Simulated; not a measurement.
Start of a relaxation of BaFeO3:

```
CELL_PARAMETERS angstrom
4.45505 0.00000 0.00000
-2.22753 3.85819 0.00000
0.00000 0.00000 4.23193
ATOMIC_POSITIONS crystal
Ba 0.00000 0.00000 0.00000
Fe 0.33333 0.66667 0.50000
O 0.52357 0.47643 0.00000
O 0.52357 0.04714 0.00000
O 0.95286 0.47643 0.00000
```

Theory: DFT PBE, scalar-relativistic, plane waves, PAW. Cutoff 420 eV, Gaussian smearing, Γ-centred meshes. Cell and atoms relax first on a coarse mesh and then on a finer one. In between, the cell is made exact in the group found at 0.06 Å. In metals the finer mesh still leaves noise of several meV/atom or more. The steps can't lower the symmetry of their start. Collinear spin, starting moments Fe 4.0 μB.

A guess keeps its type if space group and coordination stay and the shape of the cell changes little (axis ratios within about 15 %, angles within 6°); the volume may change.

Q: Does it keep its structure type, or change into something else?

A: It doesn't keep its type. The symmetry stays P-6m2 (No. 187). The volume per atom stays near 14.5 Å³. The shortest distance goes from 1.91 Å (O–O) to 1.97 Å (Fe–O). The ratio c/a of the conventional cell changes by a factor of 0.56. Counting neighbours within 15 % of an atom's shortest distance, the start has Ba 6, Fe 6, O 2 and the end Ba 8, Fe 6, O 2. In detail, at the end around Ba lie 6 O at 2.71 Å, 2 Ba at 2.87 Å and 6 Fe at 3.43 Å; Fe has 6 O at 1.97 Å, 2 Fe at 2.87 Å and 6 Ba at 3.43 Å; O is surrounded by 2 Fe at 1.97 Å, 2 O at 2.33 Å and 2 Ba at 2.71 Å.

```cif
data_structure
_symmetry_space_group_name_H-M 'P-6m2'
_symmetry_Int_Tables_number 187
_cell_length_a 5.3998
_cell_length_b 5.3998
_cell_length_c 2.8723
_cell_angle_alpha 90.000
_cell_angle_beta 90.000
_cell_angle_gamma 120.000
_cell_volume 72.53
loop_
_atom_site_label
_atom_site_type_symbol
_atom_site_symmetry_multiplicity
_atom_site_Wyckoff_symbol
_atom_site_fract_x
_atom_site_fract_y
_atom_site_fract_z
_atom_site_occupancy
Ba1 Ba 1 a 0.00000 0.00000 0.00000 1
Fe1 Fe 1 d 0.33333 0.66667 0.50000 1
O1 O 3 j 0.47727 0.52273 0.00000 1
```

The last run used collinear spin, a 12×12×14 mesh (in the run's order of axes) for its 5-atom cell and Gaussian smearing of 0.10 eV. In such compounds of Fe a zero gap at this level may well be an artefact, since no Hubbard U is applied. Another magnetic order may lie lower. A structure relaxed within its symmetry needn't be a true minimum. Another cell of BaFeO3 relaxed alike, in Pm-3m (a cell as deposited in COD), lies 0.79 eV/atom lower, so this cell isn't the stable form at this level.

Wall times with 5 atoms in the input, where recorded: PBE single point, 20 s; PBE cell relaxation (4 runs), 53 s to 9.1 min each. They ran on one thread of Intel Xeon at 2.7 GHz. Launch command: `dft run input.yaml --threads 1 --pin off --max-ram 2560MiB --backend cpu --events-out ev --progress --plain --runs-dir out`. Each time covers all that its run computed. The hosts were shared, and the program was a development build.
